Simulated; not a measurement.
An input:

Input:
```yaml
crystal:
  lattice:
    - [2.1361251131, 1.2332924091, 13.7028173599]
    - [-2.1361251131, 1.2332924091, 13.7028173599]
    - [0.0, -2.4665848182, 13.7028173599]
  atoms:
    - { symbol: Bi, position: [0.1458543917, 0.1458543917, 0.1458543917] }
    - { symbol: Bi, position: [0.8541456083, 0.8541456083, 0.8541456083] }
    - { symbol: Bi, position: [0.2881382667, 0.2881382667, 0.2881382667] }
    - { symbol: Bi, position: [0.7118617333, 0.7118617333, 0.7118617333] }
    - { symbol: Se, position: [0.4149881066, 0.4149881066, 0.4149881066] }
    - { symbol: Se, position: [0.5850118934, 0.5850118934, 0.5850118934] }
    - { symbol: Se, position: [0.0, 0.0, 0.0] }
kpoints:
  mp_grid: { grid: [11, 11, 11] }
  band_path:
    path:
      - [[0.0, 0.0, 0.0], [0.5, 0.5, 0.5], [0.8279329931, 0.1720670069, 0.5]]  # Γ-T-H_2
      - [[0.5, -0.1720670069, 0.1720670069], [0.5, 0.0, 0.0], [0.0, 0.0, 0.0], [0.3360335034, -0.3360335034, 0.0]]  # H_0-L-Γ-S_0
      - [[0.6639664966, 0.0, 0.3360335034], [0.5, 0.0, 0.5], [0.0, 0.0, 0.0]]  # S_2-F-Γ
    npoints: 16
hamiltonian:
  xc: r2scan
  dispersion: d4
  pseudopotentials: { kind: paw }
scf:
  n_extra_bands: 14
  convergence: { dr2_threshold: 0.0000000001 }
  occupations: { method: gaussian, width: 0.05 }
checkpoint: { write: metal.run }
output:
  forces: true
  stress: true
  eigenvalues: true
  cutoff_correction: 700 eV
  dos:
    e_range: [-15.0, 12.0]
    de: 0.05
    nscf_kmesh: { grid: [17, 17, 17] }
    projected: { site_lists: { cell: [Bi, Se] } }
```

**Question.** How many symmetry operations and irreducible k-points will the run report?

**Answer.** 12 operations, 146 of 1331 k-points.

**Question.** With a cutoff of 500 eV, how many plane waves at Γ?

**Answer.** 5527.

It took roughly 10 core-minutes on shared server cores.

Space group R-3m. The workflow started from an entry of the Crystallography Open Database (COD). Whether it is the stable phase at ambient conditions was not checked. The cell was relaxed with r²SCAN+D4 under the symmetry of its start; its stability against distortions is not shown here. A small band overlap can be real or an error of a semilocal functional. Spin–orbit coupling is left out wherever it is not named.

Potentials: the later of the program's two PAW sets.

The program is a plane-wave DFT code.
